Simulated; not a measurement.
(Ge,Si) mixing in the structure of Co2Ge

Computed with DFT PBEsol, scalar-relativistic, plane waves, PAW. Run with 420 eV cutoff, 10×8×6 k-mesh, Gaussian smearing of 0.10 eV, no spin polarisation.

The relaxed crystal:

```xyz
12
Lattice="-1.9737 3.4186 0.0000 0.0000 0.0000 4.9315 5.9211 3.4186 0.0000" Properties=species:S:1:pos:R:3 pbc="T T T"
Co    1.9737    1.1395    1.2329
Co    3.9474    4.5581    1.2329
Co   -1.9737    3.4186    2.4658
Co    1.9737    3.4186    2.4658
Co   -1.9737    3.4186    0.0000
Co    1.9737    3.4186    0.0000
Co    0.0000    2.2790    3.6986
Co    1.9737    5.6976    3.6986
Ge    0.0000    2.2790    1.2329
Ge    1.9737    5.6976    1.2329
Ge    1.9737    1.1395    3.6986
Ge    3.9474    4.5581    3.6986
```

Si takes some of the 4 Ge sites (atoms counted from 1 in the order above); cell and atoms are relaxed within the symmetry of each ordered start. The mixing energy is per mixed site over the two end members in this structure and cell, which needn't be the stable phases, so a gain doesn't show that the mixture is stable. These are small ordered cells, not random alloys.

End members: Co2Ge at 11.09 Å³/atom and Co2Si at 10.32 Å³/atom.

Do Ge and Si mix with a gain or a cost in energy here?

With a cost in all cells computed: 13.8 meV/site at x = 0.250 (sites 11), 20.3 meV/site at x = 0.500 (sites 9 12), 27.7 meV/site at x = 0.500 (sites 9 10), 14.6 meV/site at x = 0.750 (sites 9 10 12).

How well does Vegard's rule hold for the volume?

The excess over the straight line is +0.05 % at x = 0.250, +0.00 % at x = 0.500, +0.04 % at x = 0.500, +0.04 % at x = 0.750.

Cost: 6 runs of about 61 core-minutes in all, on Intel Xeon Platinum 8375C (Ice Lake) (shared hosts).